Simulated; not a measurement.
# Fields on a plane of hypothetical Ta2N (anti-CdI2 type)

```yaml
crystal:
  lattice:
    - [3.07492, 0.00000, 0.00000]
    - [-1.53746, 2.66296, 0.00000]
    - [0.00000, 0.00000, 4.85092]
  atoms:
    - { symbol: N, position: [0.00000, 0.00000, 0.00000] }
    - { symbol: Ta, position: [0.33333, 0.66667, 0.25616] }
    - { symbol: Ta, position: [0.66667, 0.33333, 0.74384] }
```

The slice is a (1 -1 0 0) plane (indices of the conventional cell) through the point (0.000, 0.000, 0.000) (fractional), spanned by u = [110] and v = [001] in vectors of this cell: u (3.07 Å) and v (4.85 Å, at 90° to u). It covers one period; positions are fractions (u, v).

Atoms on it: N at (0.00, 0.00). Other atoms lie within 1 Å of the plane.

Computed with PBE-D3(BJ) (plane waves to 420 eV, PAW, scalar-relativistic). k mesh 17×17×10. These are valence fields of a PAW run, semicore shells included where kept as valence: close to a nucleus they are smooth pseudo fields. Spin-orbit coupling is left out, though Ta is heavy. Ta2N is run without spin polarisation. Ta2N was placed on the CdI2 prototype; in this space group it isn't among the measured cells at hand, so it is a hypothetical phase, unless it forms under other conditions. Ta2N was relaxed with its symmetry unable to fall.

```
v \ u  0.00  0.13  0.27  0.40  0.53  0.67  0.80  0.93
-----  ----  ----  ----  ----  ----  ----  ----  ----
0.88   0.80  0.78  0.36  0.14  0.15  0.18  0.64  0.80
0.75   0.34  0.23  0.14  0.34  0.42  0.21  0.16  0.31
0.62   0.33  0.30  0.21  0.19  0.20  0.18  0.26  0.33
0.50   0.44  0.45  0.44  0.38  0.36  0.41  0.45  0.44
0.38   0.33  0.30  0.21  0.19  0.20  0.18  0.26  0.33
0.25   0.34  0.23  0.14  0.34  0.42  0.21  0.16  0.31
0.12   0.80  0.78  0.36  0.14  0.15  0.18  0.64  0.80
0.00      x  0.64  0.73  0.29  0.22  0.49  0.80     x
```

Values: electron localisation function (ELF). Points within 0.4 Å of a nucleus are blanked (x), as the pseudised field means little there.

```
|xxxxxxxxxx::........::xxxxxxxx|
|xxxxxxxx                xxxxxx|
|xxxxxxxx                xxxxxx|
|xxxx..                    ..xx|
|==--::                    ::--|
|++==--        xxxx        --==|
|**++--                    --++|
|****==::                ::==**|
|####**==..            ..==**##|
|%%%%##**==..        ..==**##%%|
|@@@@%%##++==::....::==++##%%@@|
|@@@@@@##**++--------++**##@@@@|
|@@@@%%##++==::....::==++##%%@@|
|%%%%##**==..        ..==**##%%|
|####**==..            ..==**##|
|****==::                ::==**|
|**++--                    --++|
|++==--        xxxx        --==|
|==--::                    ::--|
|xxxx..                    ..xx|
|xxxxxxxx                xxxxxx|
|xxxxxxxx                xxxxxx|
|xxxxxxxxxx::........::xxxxxxxx|
|xxxxxxxxxx::::::::::::xxxxxxxx|
```
Scale: ten equal steps from 7.00 (start of ' ') to 15.19 (end of '@'), in the order ' .:-=+*#%@'. Values: electrostatic potential energy of an electron, from the cell's mean, in eV. The map has 15 points along u (two characters each, u = 0 at the left) and 24 along v (v = 0 in the bottom row). Points within 0.9 Å of a nucleus are blanked (x), as the pseudised field means little there. Values under 7 eV are set to 7. The zero, the cell's mean, hangs on the PAW cores.
